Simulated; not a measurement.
**Al2W3: a first pass over candidate cells**

Computed with DFT PBE, scalar-relativistic, plane waves, PAW. The screen uses 420 eV, coarse Γ-centred meshes (up to 0.6 Å⁻¹ on the start cell), Gaussian smearing of 0.2 eV, tolerances of 0.08 eV/Å and 0.8 GPa and 16 steps at most, with the symmetry of each start kept. No spin polarisation. Energies are free energies per atom, good to about 0.1 eV/atom between metallic cells, end volumes are rough, and groups of ends are read at 0.1 Å.

The candidates are structure types from databases with the species swapped, cells proposed by chemical analogy and random cells on Wyckoff sites, with guessed sizes.

| # | made from | sites | V start (Å³/atom) |
| --- | --- | --- | --- |
| 1 | random sites (P6mm) | Al 2b, 2b; W 3c, 3c | 16.1 |
| 2 | proposed by analogy (I4/mmm) | Al 4e; W 4e, 2a | 15.9 |
| 3 | random sites (Pmmm) | Al 1h, 1g; W 2n, 1a | 18.6 |
| 4 | random sites (Cmmm) | Al 4g; W 4j, 2d | 17.8 |
| 5 | random sites (Pm-3m) | Al 1a, 1b; W 3d | 18.6 |
| 6 | Sr2Pb3 cell (P4/mbm) | Al 4g; W 4h, 2b | 18.9 |
| 7 | Cu3Te2 cell (P4mm) | Al 1a, 1b; W 2c, 1a | 15.1 |
| 8 | Co3Ge2 cell (P-6m2) | Al 1a, 1d; W 2i, 1b | 15.2 |
| 9 | proposed by analogy (I4/mmm) | Al 4e; W 2a, 4e | 15.9 |
| 10 | Nb3Ga2 cell (P4/mbm) | Al 4g; W 4h, 2a | 16.3 |
| 11 | random sites (P4mm) | Al 1b, 1a; W 2c, 1b | 16.2 |
| 12 | random sites (Fm-3m) | Al 4a, 8c, 4b; W 24e | 17.0 |
| 13 | random sites (P6/mmm) | Al 2e; W 2d, 1b | 17.7 |
| 14 | Mg2C3 cell (C2/m) | Al 4i; W 4i, 2d | 13.5 |
| 15 | Fe3Ge2 cell (P-6m2) | Al 1f, 1c; W 2g, 1e | 15.7 |
| 16 | random sites (Pm-3m) | Al 1b, 1a; W 3c | 20.3 |
| 17 | random sites (P-3m1) | Al 2d; W 3e | 17.0 |
| 18 | proposed by analogy (P-3m1) | Al 2d; W 1a, 2d | 15.9 |
| 19 | random sites (Fd-3m) | Al 16c; W 16d, 8a | 19.0 |
| 20 | Bi2Te3 cell (R-3m) | Al 6c; W 3a, 6c | 17.0 |
| 21 | random sites (P6/mmm) | Al 2d; W 2c, 1a | 20.1 |
| 22 | proposed by analogy (R-3m) | Al 6c; W 6c, 3a | 15.9 |
| 23 | Er2Se3 cell (P-4m2) | Al 2g; W 2g, 1b | 15.3 |
| 24 | Ga3Ni2 cell (P-3m1) | Al 2d; W 1a, 2d | 15.3 |
| 25 | proposed by analogy (P4/mbm) | Al 4g; W 4h, 2a | 15.9 |

Question: What does the screen give?

Answer: The lowest end has space group I4/mmm (No. 139) and 15.7 Å³/atom; only candidate 9 reaches it. The lowest start before relaxing, candidate 9, is that one. 1 other end lies within 0.1 eV/atom of it, so the top isn't resolved yet.

| # | E start (eV/atom) | E end (eV/atom) | end group | V end (Å³/atom) | finished | same end as |
| --- | --- | --- | --- | --- | --- | --- |
| 9 | 0.02 | 0.00 | I4/mmm | 15.7 | yes | - |
| 22 | 0.09 | 0.03 | R-3m | 15.7 | yes | - |
| 2 | 0.22 | 0.11 | I4/mmm | 15.5 | yes | - |
| 20 | 1.10 | 0.17 | R-3m | 15.8 | yes | - |
| 25 | 0.45 | 0.24 | P4/mbm | 15.4 | yes | - |
| 10 | 0.31 | 0.24 | P4/mbm | 15.4 | yes | 25 |
| 8 | 0.59 | 0.31 | P-6m2 | 17.6 | yes | - |
| 15 | 0.48 | 0.31 | P-6m2 | 17.6 | yes | 8 |
| 23 | 0.93 | 0.55 | P-4m2 | 17.0 | yes | - |
| 4 | 5.41 | 0.57 | Cmmm | 18.0 | yes | - |
| 6 | 0.70 | 0.62 | P4/mbm | 17.3 | yes | - |
| 7 | 1.85 | 0.66 | P4mm | 18.9 | yes | - |
| 11 | 3.45 | 0.66 | P4mm | 18.8 | yes | 7 |
| 14 | 17.92 | 0.73 | C2/m | 16.8 | stopped early | - |
| 18 | 0.81 | 0.75 | P-3m1 | 16.8 | yes | - |
| 24 | 0.87 | 0.78 | P-3m1 | 16.8 | yes | 18 |
| 17 | 2.39 | 1.00 | P6/mmm | 21.8 | yes | - |
| 21 | 1.53 | 1.14 | P6/mmm | 19.7 | yes | - |
| 13 | 5.43 | 1.48 | P6/mmm | 27.6 | yes | - |
| 12 | 2.39 | 1.78 | Pm-3m | 18.7 | yes | - |
| 16 | 1.84 | 1.79 | Pm-3m | 18.8 | yes | 12 |
| 5 | 1.79 | 1.79 | Pm-3m | 18.6 | yes | 12 |
| 1 | 9.55 | 1.95 | P6/mmm | 28.8 | yes | - |
| 3 | 9.11 | 2.37 | Pmmm | 29.3 | stopped early | - |
| 19 | 3.83 | 3.58 | Fd-3m | 23.6 | yes | - |

Energies count from the lowest end; groups are read at 0.1 Å. Cells stopped early, at the step cap or the time limit, are upper bounds. Ends are matched loosely, so a merged end can be a slightly distorted copy, and ends listed apart can be strained forms of one structure.

These runs have no spin–orbit coupling, which can matter for W. The runs shown took about 12 CPU minutes on Intel(R) Xeon(R) Platinum 8259CL CPU @ 2.50GHz (Skylake/Cascade Lake), a shared host. Some types were kept out of the candidates beforehand, so the set may lack a known form.
